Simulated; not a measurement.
# Rb₃Sr: distorted cells

All numbers below come from an electronic-structure code, DFT PBEsol, scalar-relativistic, plane waves, PAW.

Settings: cutoff 420 eV, Γ-centred mesh 6×6×6 on the computed 4-atom cell, Gaussian smearing of 0.10 eV; no spin polarisation.

Reference cell:

```xyz
4
Lattice="6.8286 0.0000 0.0000 0.0000 6.8286 0.0000 0.0000 0.0000 6.8286" Properties=species:S:1:pos:R:3 pbc="T T T"
Rb    3.4143    0.0000    0.0000
Rb    0.0000    3.4143    0.0000
Rb    0.0000    0.0000    3.4143
Sr    3.4143    3.4143    3.4143
```

Each variant moves atoms of this cell by the vectors given, if any (Å), and then applies a symmetric strain (tensor components, Cartesian axes). The reference cell isn't relaxed at this level. Energies are per atom at zero smearing, counted from the lowest variant. Pressure is positive in compression.

1. strain (xx yy zz yz xz xy, %) -3.16 -3.16 -3.16 0.00 0.00 0.00
2. strain (xx yy zz yz xz xy, %) 3.08 3.08 -5.92 -0.56 0.56 -3.31
3. strain (xx yy zz yz xz xy, %) 0.34 0.34 0.34 0.00 0.00 0.00
4. strain (xx yy zz yz xz xy, %) 1.31 1.31 1.31 -2.00 -2.00 2.00
5. strain (xx yy zz yz xz xy, %) -3.84 -3.84 -3.84 0.00 0.00 0.00
6. strain (xx yy zz yz xz xy, %) -1.09 -1.09 -1.09 -2.00 2.00 -2.00; moves: Rb1 (0.000, 0.024, 0.024); Rb2 (0.024, 0.000, -0.024); Rb3 (-0.024, -0.024, 0.000)

```
variant  ΔE (meV/atom) P (GPa) largest force (eV/Å) space group
      1            0.0     0.19                  0.00        Pm-3m
      2            2.8    -0.20                  0.00         C2/m
      3            2.1    -0.24                  0.00        Pm-3m
      4            8.9    -0.32                  0.00         R-3m
      5            2.3     0.30                  0.00        Pm-3m
      6            2.1    -0.07                  0.02          R32
```

Time and hardware: 6 timed runs behind this (PBEsol single point; inputs of 4 atoms) needed 6 to 18 s of wall time each (median 8.4 s), on one thread (processor not recorded). Launch command: `dft run input.yaml --threads 1 --pin off --max-ram 1331MiB --backend cpu --events-out ev --progress --plain --runs-dir out`. The program was a development build.
